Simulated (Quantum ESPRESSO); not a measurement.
Si₂Ge₄BN (made-up cell) (calculated)

All values are calculated (Quantum ESPRESSO 7.5). Calculation on a made-up crystal cell, not a measurement: periodic Kohn-Sham density functional theory in plane waves with PseudoDojo standard norm-conserving scalar-relativistic pseudopotentials, each functional with its own files (v0.5 for PBE, v0.4.1 for LDA and PBEsol), no spin polarisation, no spin-orbit coupling, atoms not relaxed, stress positive in tension, energies less a fixed whole-eV offset for each atom's element; levels are Kohn-Sham levels at fractions of this cell's reciprocal vectors, counted from the reference band (half the neutral cell's valence electrons, rounded up) at Gamma; error bars cover cutoff and k-mesh only, not smearing or the files; added strain carries the atoms with the cell, and shear is the tensor component; each bar is the largest change over components, and at least 0.002 eV, 0.002 eV per angstrom or 0.02 GPa; energies are for the whole cell, and the offsets were chosen from early runs and are not element reference energies.

Settings shared by all entries: lattice type zincblende/diamond; functional pbe; cutoff 1143 eV; fermi dirac smearing 0.1 eV; scf tolerance 1e-07 eV; electrons removed 0; added strain kind uniform; k mesh 6 x 6 x 6, shifted by half a step.

(1) Si₂Ge₄BN (made-up cell)

Unstrained structure:
```
cell vectors (Å)
   5.7326     0.0000     0.0000
   0.0000     5.7326     0.0000
   0.0000     0.0000     5.7326
atoms (fractions of the cell vectors)
Ge -0.00529  0.00082 -0.00092
Si  0.00848  0.50181  0.49826
Ge  0.50047  0.00309  0.50188
Ge  0.49738  0.49878 -0.00530
N   0.25102  0.25428  0.24760
Si  0.25177  0.75025  0.74755
Ge  0.75081  0.24607  0.74662
B   0.74887  0.74802  0.24605
```

```
added strain    : 0.0124
structure shown : before the added strain of 0.0124
stress yz       : —
stress xz       : —
stress xx       : —
```

Atoms:
```csv
atoms element,atom site,atom energy offset (eV)
Ge,1,-2430
Si,2,-115
Ge,3,-2430
Ge,4,-2430
N,5,-283
Si,6,-115
Ge,7,-2430
B,8,-79
```

(2) Si₂Ge₄BN (made-up cell)

Structure as in entry 1.

```
added strain    : 0.0149
structure shown : before the added strain of 0.0149
stress xx       : —
stress yy       : —
stress zz       : —
```

Atoms:
```csv
atoms element,atom site,atom energy offset (eV)
Ge,1,-2430
Si,2,-115
Ge,3,-2430
Ge,4,-2430
N,5,-283
Si,6,-115
Ge,7,-2430
B,8,-79
```

To be estimated
1. Si₂Ge₄BN (made-up cell) (entry 1): stress yz?
2. Give the missing stress xz for Si₂Ge₄BN (made-up cell) (entry 1).
3. What stress xx does the calculation give for Si₂Ge₄BN (made-up cell) (entry 1)?
4. Si₂Ge₄BN (made-up cell) (entry 2): stress xx?
5. Si₂Ge₄BN (made-up cell) (entry 2): stress yy?
6. Give the missing stress zz for Si₂Ge₄BN (made-up cell) (entry 2).

Answers
1. 0.09597 GPa
2. -0.6718 GPa
3. 12.45 GPa
4. 12.54 GPa
5. 12.57 GPa
6. 12.72 GPa

Further results for Si₂Ge₄BN (made-up cell) (entry 1):

```
free energy less offsets : 3.936 eV
smearing term minus ts   : -0.09025 eV
scf iterations           : 12
pressure                 : -12.52 GPa
stress yy                : 12.48 GPa
stress zz                : 12.63 GPa
stress xy                : 0.1976 GPa
error bar energy         : 0.003102 eV
error bar stress         : 0.02 GPa
error bar force          : 0.004162 eV/Å
error bars from          : tighter rerun of a related cell
```

Forces:
```csv
site,x (eV/Å),y (eV/Å),z (eV/Å)
1,0.0638,-0.7565,1.669
2,-0.3133,0.2553,-1.609
3,0.007102,-0.6985,-1.898
4,0.2124,0.4803,1.798
5,-0.2045,0.2466,0.2418
6,-0.3601,-0.08647,-0.1408
7,0.3639,0.6555,-0.2453
8,0.2307,-0.09616,0.1847
```

Further results for Si₂Ge₄BN (made-up cell) (entry 2):

```
free energy less offsets : 4.049 eV
smearing term minus ts   : -0.09134 eV
scf iterations           : 12
pressure                 : -12.61 GPa
stress yz                : 0.09214 GPa
stress xz                : -0.6537 GPa
stress xy                : 0.2 GPa
error bar energy         : 0.003102 eV
error bar stress         : 0.02 GPa
error bar force          : 0.004162 eV/Å
error bars from          : tighter rerun of a related cell
```

Forces:
```csv
site,x (eV/Å),y (eV/Å),z (eV/Å)
1,0.06205,-0.7448,1.635
2,-0.3059,0.2535,-1.576
3,0.006048,-0.6877,-1.86
4,0.2066,0.4741,1.764
5,-0.2012,0.2449,0.2389
6,-0.3553,-0.08876,-0.142
7,0.3585,0.6439,-0.2418
8,0.2292,-0.09529,0.181
```
